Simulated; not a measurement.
# ReF: how the result moves with the method

Structure: ReF in a generated model structure, strained or displaced out of its symmetry, 2 atoms, 19.39 Å³ an atom.

Lattice vectors (Å):
```
 3.2636 -0.0184  0.0824
-1.6478  2.8179 -0.1078
 0.1121 -0.1048  4.2358
```

```csv
atom,x,y,z (fractional)
Re1,0.0144,0.6372,0.8157
F2,0.3750,0.3134,0.7954
```

Method: PBE, scalar-relativistic, point nuclei, basis target 0.25 meV an atom; all-electron full-potential LAPW. Sampling: 3×3×2 (shift 0.0, 0.0, 0.5) k-points, Fermi–Dirac smearing of 0.15 eV. No spin polarisation. Zone sampling is far from converged. Atoms are numbered as listed.

```csv
atom,Fx (eV/Å),Fy (eV/Å),Fz (eV/Å)
Re1,1.972,0.757,1.934
F2,-1.972,-0.757,-1.934
```

Stress tensor (GPa, compression positive), pressure 27.61 GPa:
```
50.38 14.95  1.62
14.95 38.37 -0.26
 1.62 -0.26 -5.93
```

(1) The same cell and mesh with Dirac core shells (Re 2p 3d 3p): how does the result move from the first run?

## Answers

(1) The pressure goes from 27.61 to 27.66 GPa (+0.047), and the forces change by 0.002 eV/Å (r.m.s. over the atoms).

Of two timed runs behind this (PBE single point; inputs of 2 atoms), the shorter needed 19 s of wall time and the longer 25 s, on one thread (processor not recorded). Launch command: `dft run in.yaml --backend cpu --pin off --plain --threads 1 --events-out e.ndjson --runs-dir o`. The hosts were shared with other jobs. The program was a development build.
